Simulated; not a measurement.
According to PBE in a plane-wave PAW code, TeO₂ in the orthorhombic phase (P2_12_12_1; Te on 4a, O on 4a, O on 4a) relaxes to a = 4.501 Å, b = 5.141 Å, c = 8.835 Å. O on 4a has 2 nearest neighbours from 1.93 Å (bent). Against the elements it lies at -0.96 eV/atom, with no fitted shifts.

It is gapped at this level: 2.92 eV (indirect).

The first step of the workflow began from a Materials Project structure, measured or hypothetical; the Crystallography Open Database files this formula in space group No. 19, but the cells were not matched. Whether it is the stable phase at ambient conditions was not checked. The cell was relaxed with PBE under the symmetry of its start; whether a distortion lowers the energy is not shown. The references are the lowest solids computed at this level, not always the standard phases (solids in place of the gases). Scalar-relativistic: spin–orbit coupling is off unless named, which matters more the heavier the elements.

Potentials: the later of the program's two PAW sets.
